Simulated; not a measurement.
A generated cell, not matched to a known phase here, of CdO2: Fm-3m (No. 225), cF12, fluorite type; a = 5.291 Å, b = 5.291 Å, c = 5.291 Å, α = 90.00°, β = 90.00°, γ = 90.00°; Cd 4a (0.000, 0.000, 0.000); O 8c (0.250, 0.250, 0.250). These are PBEsol (plane waves to 420 eV, PAW, scalar-relativistic) values and carry that method's errors. Element references, the lowest calculated here: Cd (P6₃/mmc), O (C2/m, ferromagnetic, forced by one molecule a cell; α-O2 is antiferromagnetic); gases are represented by their molecular solids.

Total energies (eV/atom, σ → 0; comparable only within this code, potentials and settings):

| phase | E (eV/atom) |
|---|---|
| CdO2 (Fm-3m) | -3100.344 |
| Cd (P6₃/mmc) | -8184.063 |
| O (C2/m) | -558.291 |
| CdO (Fm-3m) | -4372.242 |

Q: What is the formation energy of this Fm-3m form of CdO2 from the elements?

A: E_f = -3100.344 − [1 × (-8184.063) + 2 × (-558.291)] / 3 = -0.13 eV/atom (-0.4 eV per formula unit).

Q: How does this cell stand against the other phases calculated?

A: It lies 0.58 eV/atom above their hull: CdO2 → CdO + O (CdO Fm-3m, O C2/m) releases that much. Real CdO2 is a pyrite-type peroxide with O–O bonds, which this fluorite cell lacks; that phase was not calculated here.

This is the hull of the energies calculated here, no anion corrections; phases that were not calculated are missing from it. Values are rounded to 0.01 eV/atom. Not shown to be the ambient phase of their composition (a lower form may be missing, and a cell relaxed within its start's symmetry can be a saddle point): CdO2 (Fm-3m). Spin states: the CdO2 cell is ferromagnetic (2 μB per formula unit, mostly on oxygen); Cd and CdO ran without spin. Spin orders were not searched systematically.
